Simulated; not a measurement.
ZnSnP₂:
```yaml
crystal:
  lattice:
    - [-2.81085, 2.81085, 5.64070]
    - [2.81085, -2.81085, 5.64070]
    - [2.81085, 2.81085, -5.64070]
  atoms:
    - { symbol: Zn, position: [0.75000, 0.25000, 0.50000] }
    - { symbol: Zn, position: [0.00000, 0.00000, 0.00000] }
    - { symbol: Sn, position: [0.25000, 0.75000, 0.50000] }
    - { symbol: Sn, position: [0.50000, 0.50000, 0.00000] }
    - { symbol: P, position: [0.10053, 0.12500, 0.47553] }
    - { symbol: P, position: [0.64947, 0.62500, 0.52447] }
    - { symbol: P, position: [0.37500, 0.89947, 0.02447] }
    - { symbol: P, position: [0.87500, 0.35053, 0.97553] }
```

Cartesian axes are those of the cell as given.

Task: Give the high-frequency dielectric tensor and the Born effective charge tensors of the independent atoms from DFPT, PBEsol in a plane-wave PAW code.

Result: 
ε∞:
```
12.6  0.00  0.00
0.00  12.6  0.00
0.00  0.00  12.5
```
Z* of atom 1 (Zn), rows: field, columns: displacement, in e:
```
 1.65   0.18   0.00
-0.18   1.65   0.00
 0.00   0.00   1.64
```
Z* of atom 3 (Sn), rows: field, columns: displacement, in e:
```
 2.47  -0.37   0.00
 0.37   2.47   0.00
 0.00   0.00   2.64
```
Z* of atom 5 (P), rows: field, columns: displacement, in e:
```
-2.19   0.00  -0.10
 0.00  -1.93   0.00
 0.02   0.00  -2.14
```

Space group I-42d (chalcopyrite). Symmetry was held in the PBEsol relaxation. Spin–orbit coupling is left out wherever it is not named.

Potentials: the later of the program's two PAW sets.
